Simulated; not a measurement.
A run. Input:

Input:
```yaml
crystal:
  lattice:
    - [-2.795, 2.795, 2.795]
    - [2.795, -2.795, 2.795]
    - [2.795, 2.795, -2.795]
  atoms:
    - { symbol: Rb, position: [0.0, 0.0, 0.0] }
kpoints:
  mp_grid: { grid: [8, 8, 8] }
hamiltonian:
  xc: r2scan
  dispersion: d4
  pseudopotentials: { kind: paw }
scf:
  occupations: { method: gaussian, width: 0.1 }
relax:
  f_tol: 0.02
  max_steps: 150
  cell: {}
output: { eigenvalues: true }
```

Output (shortened):

```
Pseudopotential: Rb, paw, valence charge 9
Functional definition: r2SCAN
Crystal: 1 atoms, lattice volume = 87.338 Å³
Basis set: ecut = 500 eV, 2171 PW (Γ), exchange–correlation on 144×144×144 points (64 copies of the dense FFT grid, shifted against one another)
Bands: 9, of which v1, the nominal top of the filled ones, is band 5 counted from 1 (4 counted from 0)
Symmetry: 48 space group operations
Space group: Im-3m (ITA 229), of the structure as read, at distance tolerance 4.4e-5 Å
k-points: 29 of 512
SCF iter   1: F=—  HF=-3278.004848 eV  |F-HF|=—  |Δ(HF+E_count)|=         —  Δρ=2.34e-3  dr2=1.68e-3  dr2_τ=5.74e-4  ethr=1.77e-3  ⟨swp⟩=6.9  Hψ=2195  notcnv=0
preconditioner: auto → none
SCF iter   2: F=—  HF=-3278.008968 eV  |F-HF|=—  |Δ(HF+E_count)|=   4.12e-3  Δρ=1.40e-3  dr2=5.29e-4  dr2_τ=6.86e-5  ethr=1.87e-5  ⟨swp⟩=2.0  Hψ=744  notcnv=0  defer=10
SCF iter   3: F=—  HF=-3278.010325 eV  |F-HF|=—  |Δ(HF+E_count)|=   1.36e-3  Δρ=9.13e-5  dr2=8.88e-6  dr2_τ=7.45e-6  ethr=5.88e-6  ⟨swp⟩=2.0  Hψ=427  notcnv=0  defer=10
SCF iter   4: F=—  HF=-3278.010314 eV  |F-HF|=—  |Δ(HF+E_count)|=   1.17e-5  Δρ=4.65e-5  dr2=8.57e-7  dr2_τ=2.33e-7  ethr=9.86e-8  ⟨swp⟩=2.3  Hψ=362  notcnv=0  defer=10
SCF iter   5: F=—  HF=-3278.010314 eV  |F-HF|=—  |Δ(HF+E_count)|=   2.57e-7  Δρ=4.45e-5  dr2=6.59e-7  dr2_τ=5.49e-7  ethr=9.52e-9  ⟨swp⟩=2.0  Hψ=354  notcnv=0  defer=10
SCF iter   6: F=—  HF=-3278.010314 eV  |F-HF|=—  |Δ(HF+E_count)|=   1.96e-7  Δρ=2.03e-5  dr2=1.37e-7  dr2_τ=9.13e-9  ethr=7.33e-9  ⟨swp⟩=2.5  Hψ=349  notcnv=0  defer=10
SCF iter   7: F=-3278.010314 eV  HF=-3278.010314 eV  |F-HF|=1.46e-9  |Δ(HF+E_count)|=   2.79e-8  Δρ=4.32e-6  dr2=6.60e-9  dr2_τ=2.90e-10  ethr=1.11e-9  ⟨swp⟩=6.7  Hψ=1297  notcnv=0
SCF 1 converged in 7 iterations: F = -3278.010314 eV  dr2 = 6.60e-9
relax step   1: F+E_penalty+E_count = -3278.01031360 eV  Δ(F+E_penalty+E_count) = +0.000e0 eV  max|allowed force component| = 0.000e0 eV/Å  Δτ_max = 0.0000 Å  P = +0.222 GPa  Ω = 87.338 Å³  (7 SCF iters, dr2 threshold 1.00e-7 eV, accepted)
Crystal: 1 atoms, lattice volume = 87.957 Å³
Basis set: ecut = 500 eV, 2243 PW (Γ), exchange–correlation on 144×144×144 points (64 copies of the dense FFT grid, shifted against one another)
iter 1 solved again at ethr=1.18e-8 eV; its pass at ethr=3.10e-3 eV (dr2=1.06e-6 eV) is discarded
SCF iter   1: F=—  HF=-3278.010472 eV  |F-HF|=—  |Δ(HF+E_count)|=         —  Δρ=5.67e-5  dr2=4.82e-6  dr2_τ=8.36e-5  ethr=1.18e-8  ⟨swp⟩=3.0  Hψ=2533  notcnv=0
preconditioner: auto → none
SCF iter   2: F=—  HF=-3278.011095 eV  |F-HF|=—  |Δ(HF+E_count)|=   6.23e-4  Δρ=2.60e-5  dr2=7.35e-7  dr2_τ=1.81e-7  ethr=1.18e-8  ⟨swp⟩=3.4  Hψ=507  notcnv=0
SCF iter   3: F=—  HF=-3278.011096 eV  |F-HF|=—  |Δ(HF+E_count)|=   1.08e-6  Δρ=1.39e-5  dr2=1.91e-7  dr2_τ=1.15e-8  ethr=3.94e-9  ⟨swp⟩=2.0  Hψ=393  notcnv=0
SCF iter   4: F=-3278.011096 eV  HF=-3278.011096 eV  |F-HF|=5.59e-9  |Δ(HF+E_count)|=   2.16e-7  Δρ=1.98e-6  dr2=4.66e-9  dr2_τ=1.54e-10  ethr=5.36e-10  ⟨swp⟩=6.5  Hψ=1597  notcnv=0
SCF 2 converged in 4 iterations: F = -3278.011096 eV  dr2 = 4.66e-9
relax step   2: F+E_penalty+E_count = -3278.01109647 eV  Δ(F+E_penalty+E_count) = -7.829e-4 eV  max|allowed force component| = 0.000e0 eV/Å  Δτ_max = 0.0000 Å  P = +0.198 GPa  Ω = 87.957 Å³  energy of the carried Pulay correction = -2.711e-5 eV  (4 SCF iters, …
Crystal: 1 atoms, lattice volume = 93.300 Å³
Basis set: ecut = 500 eV, 2347 PW (Γ), exchange–correlation on 144×144×144 points (64 copies of the dense FFT grid, shifted against one another)
iter 1 solved again at ethr=4.62e-6 eV; its pass at ethr=3.10e-3 eV (dr2=4.16e-4 eV) is discarded
SCF iter   1: F=—  HF=-3277.969017 eV  |F-HF|=—  |Δ(HF+E_count)|=         —  Δρ=5.56e-4  dr2=4.39e-4  dr2_τ=5.83e-3  ethr=4.62e-6  ⟨swp⟩=2.4  Hψ=2555  notcnv=0
preconditioner: auto → none
SCF iter   2: F=—  HF=-3278.014241 eV  |F-HF|=—  |Δ(HF+E_count)|=   4.52e-2  Δρ=2.93e-4  dr2=9.74e-5  dr2_τ=2.58e-5  ethr=4.62e-6  ⟨swp⟩=2.6  Hψ=583  notcnv=0
SCF iter   3: F=—  HF=-3278.014276 eV  |F-HF|=—  |Δ(HF+E_count)|=   3.56e-5  Δρ=1.52e-4  dr2=2.44e-5  dr2_τ=1.70e-6  ethr=1.08e-6  ⟨swp⟩=2.5  Hψ=393  notcnv=0
SCF iter   4: F=—  HF=-3278.014286 eV  |F-HF|=—  |Δ(HF+E_count)|=   1.00e-5  Δρ=2.57e-5  dr2=8.69e-7  dr2_τ=3.66e-8  ethr=2.71e-7  ⟨swp⟩=2.0  Hψ=393  notcnv=0
SCF iter   5: F=—  HF=-3278.014287 eV  |F-HF|=—  |Δ(HF+E_count)|=   4.87e-7  Δρ=2.40e-5  dr2=7.61e-7  dr2_τ=4.95e-8  ethr=9.65e-9  ⟨swp⟩=2.2  Hψ=329  notcnv=0
SCF iter   6: F=—  HF=-3278.014287 eV  |F-HF|=—  |Δ(HF+E_count)|=   1.28e-7  Δρ=1.12e-5  dr2=1.68e-7  dr2_τ=1.06e-8  ethr=8.46e-9  ⟨swp⟩=2.3  Hψ=366  notcnv=0
SCF iter   7: F=-3278.014287 eV  HF=-3278.014287 eV  |F-HF|=4.38e-9  |Δ(HF+E_count)|=   6.38e-8  Δρ=4.31e-6  dr2=2.46e-8  dr2_τ=1.60e-9  ethr=1.08e-9  ⟨swp⟩=5.3  Hψ=1404  notcnv=0
SCF 3 converged in 7 iterations: F = -3278.014287 eV  dr2 = 2.46e-8
relax step   3: F+E_penalty+E_count = -3278.01428704 eV  Δ(F+E_penalty+E_count) = -3.191e-3 eV  max|allowed force component| = 0.000e0 eV/Å  Δτ_max = 0.0000 Å  P = +0.016 GPa  Ω = 93.300 Å³  energy of the carried Pulay correction = -2.534e-4 eV  (7 SCF iters, …
Crystal: 1 atoms, lattice volume = 93.300 Å³
Basis set: ecut = 500 eV, 2347 PW (Γ), exchange–correlation on 160×160×160 points (64 copies of the dense FFT grid, shifted against one another)
iter 1 solved again at ethr=1.44e-7 eV; its pass at ethr=3.10e-3 eV (dr2=1.30e-5 eV) is discarded
SCF iter   1: F=—  HF=-3278.014561 eV  |F-HF|=—  |Δ(HF+E_count)|=         —  Δρ=5.44e-5  dr2=3.17e-7  dr2_τ=2.06e-6  ethr=1.44e-7  ⟨swp⟩=3.8  Hψ=3122  notcnv=0
preconditioner: auto → none
SCF iter   2: F=—  HF=-3278.014563 eV  |F-HF|=—  |Δ(HF+E_count)|=   2.69e-6  Δρ=2.72e-5  dr2=7.11e-8  dr2_τ=1.08e-7  ethr=3.53e-9  ⟨swp⟩=2.0  Hψ=393  notcnv=0
SCF iter   3: F=—  HF=-3278.014564 eV  |F-HF|=—  |Δ(HF+E_count)|=   3.93e-7  Δρ=2.74e-6  dr2=5.32e-9  dr2_τ=2.16e-9  ethr=7.90e-10  ⟨swp⟩=2.0  Hψ=393  notcnv=0
SCF iter   4: F=—  HF=-3278.014564 eV  |F-HF|=—  |Δ(HF+E_count)|=   6.11e-9  Δρ=9.92e-7  dr2=6.35e-10  dr2_τ=1.33e-10  ethr=5.91e-11  ⟨swp⟩=2.0  Hψ=365  notcnv=0
SCF iter   5: F=-3278.014564 eV  HF=-3278.014564 eV  |F-HF|=1.96e-11  |Δ(HF+E_count)|=   2.34e-9  Δρ=8.74e-8  dr2=5.94e-12  dr2_τ=1.37e-12  ethr=1.00e-12  ⟨swp⟩=5.8  Hψ=1413  notcnv=0
SCF 4 converged in 5 iterations: F = -3278.014564 eV  dr2 = 5.94e-12
relax step   4: F+E_penalty+E_count = -3278.01456359 eV  Δ(F+E_penalty+E_count) = -2.766e-4 eV  max|allowed force component| = 0.000e0 eV/Å  Δτ_max = 0.0000 Å  P = +0.017 GPa  Ω = 93.300 Å³  stress off target by 1.70e-2 GPa  SCF on the basis re-selected at …
basis re-selected at this cell: Δ(F+E_penalty+E_count) = -2.766e-4 eV, ΔP = +0.001 GPa vs the last step
SCF converged after 5 iterations
Stability not checked: this state was not tested for a lower state beside it, because too few of the mixer's solves of this state at the end of the SCF gave a …
Free energy (F): -3278.014564 eV
Harris-Foulkes:  -3278.014564 eV  (|F-HF|=1.96e-11)
Internal energy: -3278.007657 eV  (E = F + TS)
E sigma→0 (E₀):  -3278.011110 eV
Entropy (-TS):   -0.006907 eV (-6.907 meV/atom)
Fermi energy:    1.931503 eV
--- Per-component energies (eV) ---
  E_band       = -125.749668
  E_kinetic    = 191.303570
  E_local      = -713.216950  (includes V_loc(G=0)·N_el)
  E_nonlocal   = 172.496589
  E_hartree    = 200.822912
  E_xc         = -123.022805
  E_vxc        = -148.746673  (∫ρ·V_xc dr)
  E_paw        = -2634.819107  (= ΣΔE_a)
  E_vpaw       = -37.517918  (= ΣTr[D̂ρ^β])
  E_aug_tail   =  0.000000  (compensation charges beyond the density's cutoff)
  E_vtau       = 8.285836  (kinetic-family band-sum trace: ∫τ·v_τ [+ j·A + Jᵃ·Aᵃ] dr)
  E_ewald      = -371.404072
  E_disp       = -0.020867  (pairwise vdW)
  E_core_change = -0.146927  (= ΣΔE_core)
  E_smearing   = -0.006907  (= −TS)
  E_closure    = 0.000000  (closes the sum)
  Σ components = -3278.014564   (vs F -3278.014564, Δ=0.00e0)
  [band-id]    e_kinetic+e_local+e_nonlocal+2·e_hartree+e_vxc+e_vpaw+e_augmentation_tail+e_vtau = -125.749723   (vs E_band -125.749668, Δ=-5.43e-5)
--- Forces (eV/Å), atoms counted from 1 ---
  atom   1  Rb     0.00000000     0.00000000     0.00000000
  max |Σ_I F_I| component: 0.0 eV/Å
--- Stress (GPa, compression-positive) ---
        0.016958       0.000000       0.000000
        0.000000       0.016958       0.000000
        0.000000       0.000000       0.016958
  P = ⅓ Tr σ = 0.0170 GPa (0.170 kbar)
--- Band table (eV; the first three rows and the last of 29) ---
  k-point 0: bands = ["-28.2261", "-11.7030", "-11.7030", "-11.7030", "-0.1652", "5.9847", "5.9847", "5.9847", "6.9466"]
  k-point 1: bands = ["-28.2255", "-11.7165", "-11.7074", "-11.7031", "0.0253", "5.5947", "5.7087", "6.1568", "6.6646"]
  k-point 2: bands = ["-28.2241", "-11.7485", "-11.7177", "-11.7031", "0.5722", "4.5656", "5.2335", "6.6615", "6.7661"]
  k-point 28: bands = ["-28.2190", "-11.7662", "-11.7662", "-11.7662", "3.2302", "3.2302", "5.3485", "5.3485", "5.3485"]
--- Relaxed structure (3 steps of the walk, 3 accepted, 1 SCFs on fresh bases) ---
  F+E_penalty+E_count = -3278.01456359 eV   max|allowed force component| = 0.000e0 eV/Å   (the final SCF, on the basis selected at the relaxed cell)
  cell:  # Å, volume = 93.2997 Å³
    - [-2.857196318943775, 2.857196318943775, 2.857196318943775]
    - [2.857196318943775, -2.857196318943775, 2.857196318943775]
    - [2.857196318943775, 2.857196318943775, -2.857196318943775]
  atoms:
    - { symbol: Rb, position: [0.0, 0.0, 0.0] }
```

Cost: about 13 core-seconds (a rough figure) on shared cores.

The r²SCAN+D4 relaxation kept the symmetry of its start. The pairwise dispersion correction was not fitted to metals. Spin–orbit coupling is left out wherever it is not named.

Potentials: the later of the program's two PAW sets.

The program is a plane-wave DFT code.
